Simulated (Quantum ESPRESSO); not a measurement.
```
CELL_PARAMETERS angstrom
      4.06516     0.00000     0.00000
     -2.03258     3.52053     0.00000
      0.00000     0.00000    16.80000
ATOMIC_POSITIONS crystal
  Cu 0.66667 0.33333 0.04006
  Cu 0.00000 0.00000 0.95994
  I  0.00000 0.00000 0.11226
  I  0.66667 0.33333 0.88774
```

The layer was cut from Materials Project entry mp-570136 and relaxed with PBEsol in a cell 16.8 Å high, with the Coulomb interaction truncated along z.

Q: What does PBEsol (pw.x of Quantum ESPRESSO, ONCV potentials, without SOC) give for the electronic structure near the Fermi level?

A: The PBEsol gap is direct, 2.13 eV at Γ. The valence-band maximum lies 4.62 eV below the vacuum level. Without spin-orbit coupling, band edges of such heavy elements can be off by tenths of an eV. The filled Cu 3d shell has no Hubbard U; semilocal functionals place it too high.

This is a model layer cut from the bulk structure; whether it is stable on its own was not checked.
